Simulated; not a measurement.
HfMnF₆ in space group Fm-3m (No. 225; Hf on 4b, Mn on 4a, F on 24e) at seven volumes, r²SCAN in a plane-wave PAW code, atoms relaxed at each in a fixed cubic cell. One row is withheld.

| V (Å³/atom) | P (GPa) | gap on the k-mesh (eV) |
|---|---|---|
| 15.728 | 9.57 | 3.28 |
| 16.247 | 5.79 | 3.52 |
| 16.765 | ? | ? |
| 17.284 | 0.01 | 3.96 |
| 17.802 | -2.15 | 4.16 |
| 18.321 | -3.93 | 4.34 |
| 18.839 | -5.39 | 4.51 |

**Question.** Fit the shown pressures and predict the withheld one.

**Answer.** P = (3/2)B₀(x^(7/2) − x^(5/2))[1 + (3/4)(B′ − 4)(x − 1)] with x = (V₀/V)^(2/3). Least squares on the six rows gives V₀ = 17.287 Å³/atom, B₀ = 78.9 GPa, B′ = 5.31. At V = 16.765, x = 1.0207 and P = 2.62 GPa. The run itself gave 2.63 GPa.

**Question.** Do the same for the gap.

**Answer.** A parabola in y = ln(V/V₀) gives E_g = 3.96 + (6.8)y + (-5)y² eV; at y = -0.0307 that is 3.75 eV. The run gave 3.74 eV.

The workflow started from a Materials Project entry (that database holds measured and hypothetical structures alike); the Crystallography Open Database copy checked does not list it. Its standing as an ambient phase is unchecked. The r²SCAN relaxation kept the symmetry of its start; whether a distortion lowers the energy is not shown. Magnetic state: ferromagnetic, chosen from 3 collinear starts compared on coarse meshes (ties went to the first, and starts can fall back to one state), not a proven ground state. Other orbital occupations within this spin state were not tried. No Hubbard U is applied. Spin–orbit coupling is left out wherever it is not named.

Potentials: the later of the program's two PAW sets.
